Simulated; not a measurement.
The cell below belongs to a search over invented structures; it isn't taken from experiment.

Input and command of a plane-wave DFT calculation:

```yaml
crystal:
  lattice:
    - [6.1137865, 0.0, 0.0]
    - [-3.05689325, 5.29469442, 0.0]
    - [0.0, 0.0, 5.83330621]
  atoms:
    - { symbol: Ta, position: [0.7625162, 0.52503241, 0.0] }
    - { symbol: Ta, position: [0.47496759, 0.2374838, 0.0] }
    - { symbol: Ta, position: [0.7625162, 0.2374838, 0.0] }
    - { symbol: Ta, position: [0.2374838, 0.47496759, 0.0] }
    - { symbol: Ta, position: [0.52503241, 0.7625162, 0.0] }
    - { symbol: Ta, position: [0.2374838, 0.7625162, 0.0] }
    - { symbol: Si, position: [0.33333333, 0.66666667, 0.33121213] }
    - { symbol: Si, position: [0.66666667, 0.33333333, 0.33121213] }
    - { symbol: Si, position: [0.66666667, 0.33333333, 0.66878787] }
    - { symbol: Si, position: [0.33333333, 0.66666667, 0.66878787] }
basis:
  ecutwfc: 420
kpoints:
  mp_grid: { grid: [3, 3, 3] }
hamiltonian:
  xc: pbe
scf:
  occupations: { method: gaussian, width: 0.2 }
  lower_state_search: "off"
output:
  forces: true
  stress: true
  eigenvalues: true
relax:
  adjacent_minimum: "off"
  f_tol: 0.08
  max_steps: 16
  cell: { stress_tol: 0.8 }
```

```bash
dft run input.yaml --threads 1 --pin off --max-ram 2560MiB --backend cpu --events-out ev --progress --plain --runs-dir out
```

Processor: Intel(R) Xeon(R) Processor @ 2.50GHz (Skylake/Cascade Lake), 1 thread, on a host shared with other jobs.

**Question.** Estimate time, memory and problem size.

**Answer.** About 2.4 min, peak memory 0.56 GiB. It solves 57 bands at 6 k points (after reduction by symmetry) with about 6249 plane waves (on the last cell), in 59 SCF iterations over 8 ionic steps.
